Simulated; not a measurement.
Sb started on an In site next to Sb started on an In site in zincblende InAs, 64 atoms, charge 0

Method: DFT, PBEsol, PAW, plane waves.

The input as it was run:

```yaml
crystal:
  lattice:
    - [12.174675, 0.000000, 0.000000]
    - [0.000000, 12.174675, 0.000000]
    - [0.000000, 0.000000, 12.174675]
  atoms:
    - { symbol: In, position: [0.999574, 0.999560, 0.996289] }
    - { symbol: In, position: [0.999173, 0.997785, 0.502094] }
    - { symbol: In, position: [0.999993, 0.498286, 0.998031] }
    - { symbol: In, position: [0.000552, 0.504536, 0.500012] }
    - { symbol: In, position: [0.498274, 0.000729, 0.999957] }
    - { symbol: In, position: [0.501679, 0.000534, 0.499783] }
    - { symbol: In, position: [0.500909, 0.499246, 0.002355] }
    - { symbol: In, position: [0.251652, 0.248747, 0.995331] }
    - { symbol: In, position: [0.247953, 0.753317, 0.001988] }
    - { symbol: In, position: [0.250260, 0.753398, 0.501300] }
    - { symbol: In, position: [0.749464, 0.251442, 0.996619] }
    - { symbol: In, position: [0.750798, 0.249732, 0.501005] }
    - { symbol: In, position: [0.750935, 0.750902, 0.998332] }
    - { symbol: In, position: [0.749770, 0.752355, 0.503903] }
    - { symbol: In, position: [0.250593, 0.002872, 0.248056] }
    - { symbol: In, position: [0.250313, 0.000677, 0.749632] }
    - { symbol: In, position: [0.250472, 0.500527, 0.248611] }
    - { symbol: In, position: [0.249258, 0.499220, 0.750539] }
    - { symbol: In, position: [0.747680, 0.000825, 0.249657] }
    - { symbol: In, position: [0.747948, 0.999779, 0.751244] }
    - { symbol: In, position: [0.749870, 0.503496, 0.250232] }
    - { symbol: In, position: [0.752666, 0.499248, 0.750096] }
    - { symbol: In, position: [0.997304, 0.250736, 0.249287] }
    - { symbol: In, position: [0.997147, 0.249210, 0.747214] }
    - { symbol: In, position: [0.001546, 0.754123, 0.248533] }
    - { symbol: In, position: [0.000263, 0.747688, 0.749121] }
    - { symbol: In, position: [0.500170, 0.248301, 0.248656] }
    - { symbol: In, position: [0.497566, 0.252601, 0.749292] }
    - { symbol: In, position: [0.499612, 0.750033, 0.251816] }
    - { symbol: In, position: [0.497975, 0.751661, 0.752988] }
    - { symbol: Sb, position: [0.500096, 0.498036, 0.497869] }
    - { symbol: Sb, position: [0.249608, 0.249356, 0.501118] }
    - { symbol: As, position: [0.125601, 0.125137, 0.123923] }
    - { symbol: As, position: [0.123951, 0.120043, 0.622587] }
    - { symbol: As, position: [0.124708, 0.625246, 0.122443] }
    - { symbol: As, position: [0.124685, 0.624611, 0.624608] }
    - { symbol: As, position: [0.624085, 0.124237, 0.123740] }
    - { symbol: As, position: [0.625201, 0.123888, 0.623949] }
    - { symbol: As, position: [0.625441, 0.625777, 0.125336] }
    - { symbol: As, position: [0.624026, 0.622523, 0.625545] }
    - { symbol: As, position: [0.372011, 0.372396, 0.124243] }
    - { symbol: As, position: [0.375206, 0.375714, 0.624577] }
    - { symbol: As, position: [0.377246, 0.876487, 0.124768] }
    - { symbol: As, position: [0.375612, 0.874000, 0.623016] }
    - { symbol: As, position: [0.874983, 0.374984, 0.125333] }
    - { symbol: As, position: [0.873592, 0.374372, 0.626164] }
    - { symbol: As, position: [0.873062, 0.873904, 0.123253] }
    - { symbol: As, position: [0.876951, 0.875027, 0.623008] }
    - { symbol: As, position: [0.374972, 0.125525, 0.372841] }
    - { symbol: As, position: [0.373673, 0.129560, 0.873375] }
    - { symbol: As, position: [0.375712, 0.622424, 0.373751] }
    - { symbol: As, position: [0.377624, 0.625001, 0.874992] }
    - { symbol: As, position: [0.877647, 0.123651, 0.375810] }
    - { symbol: As, position: [0.876131, 0.123907, 0.874592] }
    - { symbol: As, position: [0.875159, 0.626189, 0.373664] }
    - { symbol: As, position: [0.873230, 0.627313, 0.874582] }
    - { symbol: As, position: [0.124247, 0.374588, 0.374192] }
    - { symbol: As, position: [0.123644, 0.374770, 0.877036] }
    - { symbol: As, position: [0.126045, 0.876461, 0.375412] }
    - { symbol: As, position: [0.125426, 0.872553, 0.872514] }
    - { symbol: As, position: [0.626316, 0.373397, 0.373034] }
    - { symbol: As, position: [0.623868, 0.375707, 0.874165] }
    - { symbol: As, position: [0.624381, 0.874451, 0.375256] }
    - { symbol: As, position: [0.622060, 0.873974, 0.875086] }
  symmetry: { detect: false }
kpoints:
  mp_grid: { grid: [1, 1, 1], shift: [0.25, 0.25, 0.25] }
hamiltonian:
  xc: pbesol
scf:
  occupations: { method: fermi_dirac, width: 0.01 }
relax:
  f_tol: 0.03
  max_steps: 80
  escape_saddle: false
  adjacent_minimum: "off"
output:
  forces: true
  eigenvalues: true
  populations: true
```

Started with:

```sh
dft run in.yaml --threads 4 --pin off --max-ram 42750MiB --runs-dir r --events-out ev --progress --plain --backend cuda --devices 0, --max-vram 37GiB
```

The program printed, less machine lines and repeats, with […] for rows cut from tables:

```
Pseudopotentials: kind: paw
Functional definition: PBEsol
  exchange = pbesol_x
  correlation = pbesol_c
Crystal: 64 atoms, lattice volume = 1804.563 Å³
Basis set: ecut = 420 eV, 35273 PW (Γ), exchange–correlation on 180×180×180 points (8 copies of the dense FFT grid, shifted against one another)
Bands: 540, of which v1, the nominal top of the filled ones, is band 450 counted from 1 (449 counted from 0)
Symmetry: 1 space group operations
k-points: 1
Non-local potential: In, projectors of the file, l = 0: 2, l = 1: 2, l = 2: 2, l = 3: 2
Non-local potential: Sb, projectors of the file, l = 0: 2, l = 1: 2, l = 2: 2, l = 3: 2
Non-local potential: As, projectors of the file, l = 0: 2, l = 1: 2, l = 2: 3, l = 3: 1
PAW form: soft (Blöchl's): semilocal exchange-correlation on the pseudo side does not see the compensation charge
PAW frozen core: In, regenerated for the run's functional, and the local potential with it (the file was generated under x = pbe(κ = 0.804, μ = 0.2195149727645171), c = pbe(β = 0.06672455060314922))
PAW frozen core: Sb, regenerated for the run's functional, and the local potential with it (the file was generated under x = pbe(κ = 0.804, μ = 0.2195149727645171), c = pbe(β = 0.06672455060314922))
PAW frozen core: As, regenerated for the run's functional, and the local potential with it (the file was generated under x = pbe(κ = 0.804, μ = 0.2195149727645171), c = pbe(β = 0.06672455060314922))
PAW one-centre angular grid: In, 590 points (default); XC on 64 Gauss nodes
PAW one-centre angular grid: Sb, 590 points (default); XC on 64 Gauss nodes
PAW one-centre angular grid: As, 590 points (default); XC on 64 Gauss nodes
Initial density: superposition of atomic densities (neutral atoms: chi_scale 0, normalization atom), corrected by the library's trained network
Initial wavefunctions: pseudopotential atomic-orbital guess
Functional: x = pbesol(κ = 0.804, μ = 0.12345679012345678), c = pbesol(β = 0.046)
SCF iter   1: F=—  HF=-332604.199679 eV  |F-HF|=—  |Δ(HF+E_count)|=         —  Δρ=5.17e-3  dr2=1.01e0  ethr=1.77e-3  ⟨swp⟩=6.0  Hψ=2108  notcnv=0  defer=6
preconditioner: auto → Resta (q_TF=auto, 2.430 Å⁻¹)  ε∞=3.4  [insulator: Δε(μ)=0.540 eV  Ē_g=13.400 eV  σ=0.010 eV  W_gap=1.00  n_scr=460 (ndim 8)  ℏωp=20.7 eV  f_vac=0.106  D(μ)=0.00/eV (n_scr^D=0)  ε∞_Penn≈3.4]
SCF iter   2: F=—  HF=-332603.966916 eV  |F-HF|=—  |Δ(HF+E_count)|=   2.33e-1  Δρ=2.26e-3  dr2=1.87e-1  ethr=1.12e-4  ⟨swp⟩=2.0  Hψ=628  notcnv=0  defer=83
[…]
SCF 1 converged in 7 iterations: F = -332603.941087 eV  dr2 = 2.00e-5
  greatest PAW one-centre occupation: 0.999 electrons in one spin orbital (limit 2), on the As atom at site 41 (counted from 0), in its partial waves of l = 2
relax step   1: F+E_penalty+E_count = -332603.94108703 eV  Δ(F+E_penalty+E_count) = +0.000e0 eV  max|allowed force component| = 9.536e-1 eV/Å  Δτ_max = 0.0000 Å  (7 SCF iters, dr2 threshold 2.25e-5 eV, accepted)
Initial density: handed on by an earlier stage of this run
Initial wavefunctions: those handed on with the density
[…]
preconditioner: auto → Resta (q_TF=auto, 2.430 Å⁻¹)  ε∞=3.4  [insulator: Δε(μ)=0.659 eV  Ē_g=13.435 eV  σ=0.010 eV  W_gap=1.00  n_scr=460 (ndim 8)  ℏωp=20.7 eV  f_vac=0.090  D(μ)=0.00/eV (n_scr^D=0)  ε∞_Penn≈3.4]
[…]
SCF 2 converged in 6 iterations: F = -332604.538143 eV  dr2 = 3.88e-5
relax step   2: F+E_penalty+E_count = -332604.53814252 eV  Δ(F+E_penalty+E_count) = -5.971e-1 eV  max|allowed force component| = 3.040e-1 eV/Å  Δτ_max = 0.1948 Å  (6 SCF iters, dr2 threshold 5.68e-5 eV, accepted)
[…]
preconditioner: auto → Resta (q_TF=auto, 2.430 Å⁻¹)  ε∞=3.4  [insulator: Δε(μ)=0.659 eV  Ē_g=13.440 eV  σ=0.010 eV  W_gap=1.00  n_scr=460 (ndim 8)  ℏωp=20.7 eV  f_vac=0.090  D(μ)=0.00/eV (n_scr^D=0)  ε∞_Penn≈3.4]
[…]
relax step   3: F+E_penalty+E_count = -332604.68227117 eV  Δ(F+E_penalty+E_count) = -1.441e-1 eV  max|allowed force component| = 1.832e-1 eV/Å  Δτ_max = 0.1379 Å  (6 SCF iters, dr2 threshold 5.78e-6 eV, accepted)
preconditioner: auto → Resta (q_TF=auto, 2.430 Å⁻¹)  ε∞=3.4  [insulator: Δε(μ)=0.719 eV  Ē_g=13.436 eV  σ=0.010 eV  W_gap=1.00  n_scr=460 (ndim 8)  ℏωp=20.7 eV  f_vac=0.089  D(μ)=0.00/eV (n_scr^D=0)  ε∞_Penn≈3.4]
relax step   4: F+E_penalty+E_count = -332604.72543761 eV  Δ(F+E_penalty+E_count) = -4.317e-2 eV  max|allowed force component| = 5.971e-2 eV/Å  Δτ_max = 0.1228 Å  (7 SCF iters, dr2 threshold 3.41e-6 eV, accepted)
[…]
preconditioner: auto → Resta (q_TF=auto, 2.430 Å⁻¹)  ε∞=3.4  [insulator: Δε(μ)=0.740 eV  Ē_g=13.439 eV  σ=0.010 eV  W_gap=1.00  n_scr=460 (ndim 8)  ℏωp=20.7 eV  f_vac=0.088  D(μ)=0.00/eV (n_scr^D=0)  ε∞_Penn≈3.4]
[…]
SCF 5 converged in 8 iterations: F = -332604.733144 eV  dr2 = 4.06e-8
relax step   5: F+E_penalty+E_count = -332604.73314426 eV  Δ(F+E_penalty+E_count) = -7.707e-3 eV  max|allowed force component| = 5.545e-2 eV/Å  Δτ_max = 0.0562 Å  (8 SCF iters, accepted)
[…]
preconditioner: auto → Resta (q_TF=auto, 2.430 Å⁻¹)  ε∞=3.4  [insulator: Δε(μ)=0.742 eV  Ē_g=13.434 eV  σ=0.010 eV  W_gap=1.00  n_scr=460 (ndim 8)  ℏωp=20.7 eV  f_vac=0.088  D(μ)=0.00/eV (n_scr^D=0)  ε∞_Penn≈3.4]
[…]
SCF iter   6: F=—  HF=-332604.734517 eV  |F-HF|=—  |Δ(HF+E_count)|=   1.66e-7  Δρ=1.67e-6  dr2=1.05e-7  ethr=1.11e-11  ⟨swp⟩=10.0  Hψ=2277  notcnv=0
SCF iter   7: F=-332604.734517 eV  HF=-332604.734517 eV  |F-HF|=3.03e-9  |Δ(HF+E_count)|=   2.19e-8  Δρ=5.82e-7  dr2=1.69e-8  ethr=1.11e-11  ⟨swp⟩=4.0  Hψ=1445  notcnv=0
SCF 6 converged in 7 iterations: F = -332604.734517 eV  dr2 = 1.69e-8
relax step   6: F+E_penalty+E_count = -332604.73451705 eV  Δ(F+E_penalty+E_count) = -1.373e-3 eV  max|allowed force component| = 1.627e-2 eV/Å  Δτ_max = 0.0189 Å  (7 SCF iters, accepted)
SCF converged after 7 iterations
Free energy (F): -332604.734517 eV
Harris-Foulkes:  -332604.734517 eV  (|F-HF|=3.03e-9)
Internal energy: -332604.734517 eV  (E = F + TS)
E sigma→0 (E₀):  -332604.734517 eV
Fermi energy:    8.242425 eV
--- Per-component energies (eV) ---
  E_band       = -10544.620741
  E_kinetic    = 11026.226836
  E_local      = -106458.192651  (includes V_loc(G=0)·N_el)
  E_nonlocal   = -9605.183574
  E_hartree    = 51452.651413
  E_xc         = -9190.728669
  E_vxc        = -5717.963072  (∫ρ·V_xc dr)
  E_paw        = -188907.341165  (= ΣΔE_a)
  E_vpaw       = -2694.813463  (= ΣTr[D̂ρ^β])
  E_aug_tail   = 0.001025  (compensation charges beyond the density's cutoff)
  E_ewald      = -80960.834238
  E_core_change = 38.666507  (= ΣΔE_core)
  E_smearing   = -0.000000  (= −TS)
  E_closure    = -0.000000  (closes the sum)
  Σ components = -332604.734517   (vs F -332604.734517, Δ=0.00e0)
--- Forces (eV/Å), atoms counted from 1 ---
  atom   1  In    -0.00349947    -0.00373709    -0.00339247
  atom   2  In    -0.00478959    -0.00582319    -0.00286376
  atom   3  In    -0.00325497    -0.00229552     0.00018846
  atom   4  In    -0.00018165     0.00146039     0.00299354
  atom   5  In    -0.00030207    -0.00219164     0.00073111
  atom   6  In     0.00177480     0.00139982     0.00227949
  atom   7  In     0.00194216     0.00013594     0.00073647
  atom   8  In    -0.00265449    -0.00202073    -0.00400186
  atom   9  In    -0.00362008    -0.00755991    -0.00612024
  atom  10  In    -0.00160059    -0.00195304     0.00308311
  atom  11  In    -0.00838976    -0.00543520    -0.00783217
  atom  12  In    -0.00227201    -0.00138678     0.00246142
  atom  13  In    -0.00425718    -0.00262182    -0.00019488
  atom  14  In    -0.00779173    -0.00714972     0.00520576
  atom  15  In    -0.00075634    -0.00190900    -0.00248089
  atom  16  In     0.00179624     0.00347016    -0.00190348
  atom  17  In     0.00068896    -0.00355425    -0.00193876
  atom  18  In     0.00428081     0.00241007    -0.00073822
  atom  19  In    -0.00095139     0.00086597    -0.00099668
  atom  20  In    -0.00071606     0.00153950    -0.00007579
  atom  21  In     0.00240102    -0.00140302     0.00134802
  atom  22  In     0.00488067    -0.00109016     0.00279245
  atom  23  In    -0.00222666    -0.00056709    -0.00186115
  atom  24  In     0.00467621    -0.00050596    -0.00209222
  atom  25  In     0.00084257     0.00067242    -0.00049307
  atom  26  In     0.00334393    -0.00224012    -0.00092435
  atom  27  In    -0.00298067     0.00109085    -0.00068796
  atom  28  In     0.00296270     0.00569185    -0.00262935
  atom  29  In    -0.00086426     0.00294903     0.00113382
  atom  30  In    -0.00094584     0.00454433     0.00414287
  atom  31  Sb    -0.00354492    -0.00278259     0.01201362
  atom  32  Sb     0.00070569     0.00279123    -0.01010372
  atom  33  As     0.00631388     0.00542108    -0.00021657
  atom  34  As     0.00090143     0.00199495     0.01024178
  atom  35  As     0.00251344     0.00071510     0.00392185
  atom  36  As    -0.00319554     0.00107121    -0.00043203
  atom  37  As     0.00133501     0.00286311     0.00275747
  atom  38  As    -0.00084358    -0.00275376    -0.00179829
  atom  39  As    -0.00088214    -0.00174723    -0.00288600
  atom  40  As     0.01255212     0.01106249    -0.01626822
  atom  41  As     0.00266798     0.00146349     0.00388838
  atom  42  As    -0.00192781    -0.00470867     0.00075478
  atom  43  As     0.00261539     0.00912825     0.00295928
  atom  44  As     0.00437056    -0.00170189    -0.00082130
  atom  45  As     0.01123872     0.00628075     0.00354255
  atom  46  As    -0.00407221     0.00447502    -0.00210529
  atom  47  As    -0.00089863    -0.00072680     0.00097082
  atom  48  As     0.00725263     0.01007700    -0.00028420
  atom  49  As    -0.00187569     0.00200551    -0.00285467
  atom  50  As    -0.00436346    -0.00230786    -0.00049680
  atom  51  As     0.00593955    -0.00141667    -0.00213724
  atom  52  As    -0.00594694     0.00610361     0.00486196
  atom  53  As    -0.00125956     0.00012715     0.00480726
  atom  54  As     0.00133552    -0.00109676     0.00472772
  atom  55  As    -0.00250363    -0.00200103    -0.00312478
  atom  56  As    -0.00366238    -0.00188477    -0.00251904
  atom  57  As     0.00024355    -0.00293929    -0.00548051
  atom  58  As    -0.00039892    -0.00413183     0.00139109
  atom  59  As     0.00092531    -0.00229738     0.00379953
  atom  60  As    -0.00261854     0.00095988     0.00494126
  atom  61  As    -0.00146199     0.00609150    -0.00211200
  atom  62  As     0.00501941    -0.00501603     0.00793571
  atom  63  As    -0.00034641    -0.00407015    -0.00160285
  atom  64  As    -0.00366280    -0.00382278    -0.00411879
  max |Σ_I F_I| component: 2.20e-5 eV/Å
--- Band table (eV) ---
  k-point 0: bands = ["-27.7913", "-27.7703", "-27.7682", "-27.7617", "-27.7509", "-27.7285", "-27.7135", "-27.7135", "-27.6930", "-27.6907", "-27.5825", "-27.5824", "-27.5743", "-27.5741", "-27.5615", "-27.5609", "-27.5602", "-27.5600", "-27.5538", "-27.5532", "-27.5412", "-27.5411", "-27.5406", "-27.5400", "-27.5385", "-27.5384", "-27.5376", "-27.5376", "-27.5296", "-27.5294", "-27.5283", "-27.5 …
--- Relaxed structure (6 steps of the walk, 6 accepted, 0 SCFs on fresh bases) ---
  F+E_penalty+E_count = -332604.73451705 eV   max|allowed force component| = 1.627e-2 eV/Å
  atoms:
    - { symbol: In, position: [1.002268340760678, 1.0025797111271497, 1.0034185844481003] }
    - { symbol: In, position: [0.995888385245102, 0.9962596180086756, 0.5034724084687329] }
    - { symbol: In, position: [0.995444174385522, 0.5004003120181992, 0.9985150378004288] }
    - { symbol: In, position: [-0.0025322988495895733, 0.5061359195725189, 0.5018439624805817] }
    - { symbol: In, position: [0.5001064093523218, -0.004287801632743078, 0.9984771981162753] }
    - { symbol: In, position: [0.5058228930186375, -0.002279880286964039, 0.5018740943068174] }
    - { symbol: In, position: [0.4999434887307445, 0.5002296430289139, -0.0012420109694840917] }
    - { symbol: In, position: [0.251768724258699, 0.2521190987728137, 1.005442152570634] }
    - { symbol: In, position: [0.24729984929738236, 0.7476570683809074, -0.0025746264093778662] }
    - { symbol: In, position: [0.24690608736823635, 0.756776267653403, 0.5019180173009342] }
    - { symbol: In, position: [0.7473422596233489, 0.2476041140264536, 0.9974466013736483] }
    - { symbol: In, position: [0.7564573998371285, 0.24724204870260952, 0.5019736225425395] }
    - { symbol: In, position: [0.7509707393064635, 0.7511820805221079, 0.9976003647591275] }
    - { symbol: In, position: [0.7438552577782834, 0.7441887075654824, 0.4936019050728306] }
    - { symbol: In, position: [0.25706443921990596, 0.004364029828982125, 0.25194564282855314] }
    - { symbol: In, position: [0.251321624116749, -0.0027200040651429508, 0.7578373535947146] }
    - { symbol: In, position: [0.25332067615753967, 0.5114409174028677, 0.24691273258567162] }
    - { symbol: In, position: [0.24282575767031137, 0.49731800630237416, 0.751772196133991] }
    - { symbol: In, position: [0.75564043333825, 0.004090439296188793, 0.24974539677469013] }
    - { symbol: In, position: [0.7509956110577208, 0.9975829338018996, 0.7504868797673984] }
    - { symbol: In, position: [0.75825025208659, 0.5053009902615033, 0.24314720899114647] }
    - { symbol: In, position: [0.7450098438488476, 0.4968876194390708, 0.7461017271512392] }
    - { symbol: In, position: [1.0041239509437763, 0.25742033661331687, 0.2519935920986311] }
    - { symbol: In, position: [0.9969226341386453, 0.25164748059620073, 0.7578644832847553] }
    - { symbol: In, position: [0.0037727086402020407, 0.7558931119014287, 0.24976138028231476] }
    - { symbol: In, position: [-0.0026960943683330503, 0.7513031971403752, 0.750524011580542] }
    - { symbol: In, position: [0.511079022579275, 0.2535991952050298, 0.24686007184547137] }
    - { symbol: In, position: [0.49697709014403313, 0.24307984775829053, 0.7518200173037589] }
    - { symbol: In, position: [0.5050202018503174, 0.7585428496311523, 0.24314315614311743] }
    - { symbol: In, position: [0.4965729508594325, 0.7453472776186547, 0.7461393215475391] }
    - { symbol: Sb, position: [0.4861865689417553, 0.486464094113634, 0.48312328461500315] }
    - { symbol: Sb, position: [0.23505526981846162, 0.23526423875580305, 0.49342393661892364] }
    - { symbol: As, position: [0.12718636583498394, 0.1275135646169753, 0.12965430411747925] }
    - { symbol: As, position: [0.11549068192506377, 0.11582188404573679, 0.6413345361030309] }
    - { symbol: As, position: [0.12113661985141369, 0.6267961693797188, 0.12237253715446922] }
    - { symbol: As, position: [0.12511461538548277, 0.6280738561792792, 0.6262222612812895] }
    - { symbol: As, position: [0.6264780612012696, 0.12141563106072957, 0.12236953426955048] }
    - { symbol: As, position: [0.6277600869028527, 0.1254020191890142, 0.6262442587202002] }
    - { symbol: As, position: [0.6258906428158756, 0.6261802955203045, 0.1222646927970236] }
    - { symbol: As, position: [0.6140964903376477, 0.6144430384857524, 0.6149985646338076] }
    - { symbol: As, position: [0.37784263554199915, 0.37818654339532554, 0.12886597516805268] }
    - { symbol: As, position: [0.36000384050847584, 0.36029416745914866, 0.6302077582913781] }
    - { symbol: As, position: [0.37202097458939865, 0.8748471881546152, 0.12160421852967597] }
    - { symbol: As, position: [0.37531851824015844, 0.8779906355679954, 0.6262738444817908] }
    - { symbol: As, position: [0.8745511234895623, 0.3722776812995312, 0.12161579761390924] }
    - { symbol: As, position: [0.8777221626246459, 0.37566210455814997, 0.6262752080165601] }
    - { symbol: As, position: [0.8756576239780133, 0.8759362884805655, 0.12399360435342317] }
    - { symbol: As, position: [0.8678292833562459, 0.8680875784025545, 0.6227850745951992] }
    - { symbol: As, position: [0.39141072069714916, 0.126187227396882, 0.3736133956983459] }
    - { symbol: As, position: [0.3742713994732275, 0.12445484200645145, 0.8809704672128296] }
    - { symbol: As, position: [0.37482330520122237, 0.6436674743948453, 0.37025313817105093] }
    - { symbol: As, position: [0.37302223761032016, 0.6217846920204271, 0.8727913820904453] }
    - { symbol: As, position: [0.8815930885365518, 0.1273329466450188, 0.3753509005326825] }
    - { symbol: As, position: [0.8740377986004484, 0.12244226111367489, 0.8771676792124841] }
    - { symbol: As, position: [0.8782919317893955, 0.6291812797367642, 0.37235894321447705] }
    - { symbol: As, position: [0.8706736830775818, 0.6235944595484734, 0.8706646805469073] }
    - { symbol: As, position: [0.12601055865668662, 0.3917010419002565, 0.37369902449883285] }
    - { symbol: As, position: [0.12414557760743572, 0.37460924838935244, 0.8809075243990835] }
    - { symbol: As, position: [0.1269538968481732, 0.8819290267599961, 0.3753593053061706] }
    - { symbol: As, position: [0.12216662449126323, 0.8743756842101548, 0.8771656758697516] }
    - { symbol: As, position: [0.6433411108200255, 0.3750768604753142, 0.37022500060360075] }
    - { symbol: As, position: [0.6214947224117734, 0.3733031313146863, 0.872750278321767] }
    - { symbol: As, position: [0.628879704021, 0.8786342222987015, 0.37232368463642573] }
    - { symbol: As, position: [0.6233682624182152, 0.8709384869324441, 0.8707020445490519] }
--- Löwdin populations: 64 sites ---
  site symbol       q [e]
     0     In     12.7271
     1     In     12.7603
[…]
    62     As     15.2298
    63     As     15.2344
  spilling = 0.001363 (of n_electrons = 900.000000)
```

Total energies depend on the potentials used, so only differences within one code and one set of settings carry meaning.

One k point and one spin start were run, so the state needn't be the lowest, and an added charge can sit in a band of the host.

Time: 12 s of wall time on one NVIDIA H100 with 4 processor threads, on a host shared with other runs; peak host memory 1.8 GiB.
